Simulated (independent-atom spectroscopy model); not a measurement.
# X-ray fluorescence of Al₅W

Material: Al₅W, density 5.851 g/cm³ (from a DFT-relaxed cell). Calculated with the Sherman equation for a thick sample under monochromatic light: primary fluorescence only, ideal detector. Only a fixed set of main lines is modelled (Kα, Kβ; from Sc Lℓ, Lη, Lα, Lβ1-4,6,15, Lγ1-3; from Gd Mα and Mβ, which are rough), and Siegbahn partners within 80 eV are merged at their weighted mean. Lines under 1 keV or 0.3 % are left out.

Input settings:

```yaml
task: "xrf"
elements: ["Al", "W"]
counts: [5, 1]
density: 5.851   # g/cm^3
photon_energy: 15.0   # keV
incidence_angle: 45   # deg
take_off_angle: 45   # deg
```

Conditions: 15 keV photons, incidence 45°, take-off 45° from the surface.

```tsv
energy (keV)	assignment	relative intensity	depth (μm)
1.773	W Mα1,2	1.5	0.60
1.834	W Mβ	0.46	0.53
7.387	W Lℓ	3.8	5.2
8.391	W Lα1,2	100.0	6.4
8.724	W Lη	1.9	6.8
9.525	W Lβ4	8.7	7.6
9.612	W Lβ6	1.3	7.7
9.672	W Lβ1	80.1	7.7
9.819	W Lβ3	11.3	7.9
9.960	W Lβ2,15	22.2	8.0
11.285	W Lγ1	12.0	6.2
11.646	W Lγ2,3	3.6	5.5
```

The depth is the 1/e sampling depth of each line in this geometry.

No peak is listed for Al: its lines are not excited, lie outside the range or fall under the cut.
